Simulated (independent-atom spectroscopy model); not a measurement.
**Electron-excited X-ray lines of LiH₂BrO**

Material: LiH₂BrO, density 2.597 g/cm³ (from a DFT-relaxed cell). Calculated thin-foil intensities (RBEB ionisation, xraylib yields and rates) for an ideal detector. Only a fixed set of main lines is modelled (Kα, Kβ; from Sc Lℓ, Lη, Lα, Lβ1-4,6,15, Lγ1-3; from Gd Mα and Mβ, which are rough), and Siegbahn partners within 80 eV are merged at their weighted mean. Lines under 0.5 % are left out.

Conditions: 200 keV beam, spectrum up to 20 keV.

```
energy (keV)  assignment  relative intensity
       0.525     O Kα1,2                49.6
       1.293       Br Lℓ                 4.3
       1.339       Br Lη                 1.6
       1.481    Br Lα1,2               100.0
       1.523      Br Lβ6                0.50
       1.526      Br Lβ1                43.0
       1.598    Br Lβ3,4                 5.8
      11.908    Br Kα1,2                70.2
      13.290    Br Kβ1,3                10.7
      13.469      Br Kβ2                0.81
```

Problem. How do the shares of the listed intensity compare with the atomic fractions?

Solution. Br: 82.7 % of the intensity, 20.0 % of the atoms; O: 17.3 % of the intensity, 20.0 % of the atoms. Ionisation cross sections and fluorescence yields differ from line to line. No peak is listed for Li, H (not excited, outside the range or under the cut).
